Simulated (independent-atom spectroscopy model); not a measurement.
## Electron backscattering and penetration of Zr₆Al₇Cu₁₆

Material: Zr₆Al₇Cu₁₆, density 6.978 g/cm³ (from a DFT-relaxed cell). Monte Carlo simulation with 6000 electron tracks, free-atom Dirac elastic cross sections and the Joy-Luo stopping power; no straggling, secondaries or channelling.

Input settings:

```yaml
task: "sem"
elements: ["Zr", "Al", "Cu"]
counts: [6, 7, 16]
density: 6.978   # g/cm^3
beam_energy: [15, 25, 50]   # keV
tilt: 0   # deg
```

Beam tilt 0° from the normal.

```
beam (keV)  backscatter coefficient  mean exit energy / beam energy  depth holding 99 % of tracks (nm)  median deposition depth (nm)  radius holding 90 % of exits (nm)
        15                     0.31                            0.70                                800                           250                                470
        25                     0.29                            0.68                               1900                           600                               1100
        50                     0.31                            0.69                               6100                          1900                               3500
```

Run: 2.9 s of CPU time on 1 thread of Intel(R) Xeon(R) Processor @ 2.60GHz (shared host), peak memory 0.87 GiB.
